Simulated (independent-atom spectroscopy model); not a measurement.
# Microprobe k-ratios of CaZn₂P₂

Material: CaZn₂P₂, density 4.005 g/cm³ (from a cell in the Crystallography Open Database). k-ratios are calculated against notional pure-element standards by Monte Carlo with 8000 tracks; absorption is included, secondary fluorescence is not, and H to Be give no line.

Beam 15 keV at normal incidence, take-off angle 40°.

```
 line  mass share (%)  k-ratio  k / mass fraction  escaping fraction  mean depth (nm)
Ca Kα            17.2    0.170               0.99               0.90              380
Zn Kα            56.2    0.524               0.93               0.99              250
 P Kα            26.6    0.210               0.79               0.69              420
```

Run: 0.62 s of CPU time on 1 thread of Intel(R) Xeon(R) Processor @ 2.60GHz (shared host), peak memory 0.87 GiB. The time includes the standards where they had not yet been cached.
